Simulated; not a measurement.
A starting guess for As$_{2}$S$_{3}$:

```
CELL_PARAMETERS angstrom
     10.49201     0.00000     0.00000
      0.00000     3.56144     0.00000
      0.00000     0.00000    10.43900
ATOMIC_POSITIONS crystal
  As 0.97063 0.25000 0.17398
  As 0.47063 0.25000 0.32602
  As 0.02937 0.75000 0.82602
  As 0.52937 0.75000 0.67398
  As 0.64939 0.25000 0.96397
  As 0.14939 0.25000 0.53603
  As 0.35061 0.75000 0.03603
  As 0.85061 0.75000 0.46397
  S  0.29220 0.25000 0.19181
  S  0.79220 0.25000 0.30819
  S  0.70780 0.75000 0.80819
  S  0.20780 0.75000 0.69181
  S  0.45040 0.25000 0.87700
  S  0.95040 0.25000 0.62300
  S  0.54960 0.75000 0.12300
  S  0.04960 0.75000 0.37700
  S  0.62460 0.25000 0.56110
  S  0.12460 0.25000 0.93890
  S  0.37540 0.75000 0.43890
  S  0.87540 0.75000 0.06110
```

### Question
What pressure and largest force component does the unnamed program at the PBE level (PAW) find here?

### Answer
5.4 GPa and 0.31 eV/Å.

### Question
Cell and atoms are relaxed under the start's symmetry. What changes?

### Answer
The volume grows by 25.2 % and the energy changes by -62 meV/atom; space group Pnma. Structure at the end of this first relaxation, on a coarse k-mesh:
```
CELL_PARAMETERS angstrom
     12.51802     0.00000     0.00000
      0.00000     3.57699     0.00000
      0.00000     0.00000    10.90273
ATOMIC_POSITIONS crystal
  As 0.94540 0.25000 0.16963
  As 0.44540 0.25000 0.33037
  As 0.05460 0.75000 0.83037
  As 0.55460 0.75000 0.66963
  As 0.61951 0.25000 0.96171
  As 0.11951 0.25000 0.53829
  As 0.38049 0.75000 0.03829
  As 0.88049 0.75000 0.46171
  S  0.31130 0.25000 0.18338
  S  0.81130 0.25000 0.31662
  S  0.68870 0.75000 0.81662
  S  0.18870 0.75000 0.68338
  S  0.45564 0.25000 0.87535
  S  0.95564 0.25000 0.62465
  S  0.54436 0.75000 0.12465
  S  0.04436 0.75000 0.37535
  S  0.62879 0.25000 0.55526
  S  0.12879 0.25000 0.94474
  S  0.37121 0.75000 0.44474
  S  0.87121 0.75000 0.05526
```

The cell is a constructed one: a structure type filled with these elements; neither database checked (COD, Materials Project) lists it. COD files the formula under space group No. 2, 14, so this cell is another polymorph or a model. Its standing as an ambient phase is unchecked. The PBE relaxation kept the symmetry of its start; whether a distortion lowers the energy is not shown. A crystal of weakly bound chains computed without a dispersion correction: the cell and the soft elastic constants depend strongly on that.

Potentials: the later of the program's two PAW sets.
